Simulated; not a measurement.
Consider the following.

ZnS:
```
CELL_PARAMETERS angstrom
      0.00000     2.72170     2.72170
      2.72170     0.00000     2.72170
      2.72170     2.72170     0.00000
ATOMIC_POSITIONS crystal
  S  0.75000 0.75000 0.75000
  Zn 0.00000 0.00000 0.00000
```

This is the PBE-relaxed structure.

All from PBE (plane waves, PAW), unless another level is named. Give the magnitude of the largest static electronic χ(2) component.

32 pm/V.

Next, the electronic dielectric constant ε∞ (DFPT)?

5.95.

Space group F-43m (zinc blende). Symmetry was held in the PBE relaxation; phonons on a q-mesh show no instability.

Potentials: the later of the program's two PAW sets.
